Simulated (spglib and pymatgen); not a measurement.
**La3Tl in Pm-3m**

Space group Pm-3m (No. 221); a = b = c = 5.0904 Å, α = β = γ = 90.00°

| atom | site | symmetry | x | y | z |
|---|---|---|---|---|---|
| La | 3c | 4/mm.m | 0.0000 | 0.5000 | 0.5000 |
| Tl | 1a | m-3m | 0.0000 | 0.0000 | 0.0000 |

Q: Generate every atomic position in the conventional cell.

A: 4 atoms, in fractional coordinates:

```csv
atom,x,y,z
La,0.0000,0.5000,0.5000
La,0.5000,0.0000,0.5000
La,0.5000,0.5000,0.0000
Tl,0.0000,0.0000,0.0000
```

Coordinates from mp-371 of the Materials Project (computed, not measured). Analysis: spglib and pymatgen, 0.01 Å.
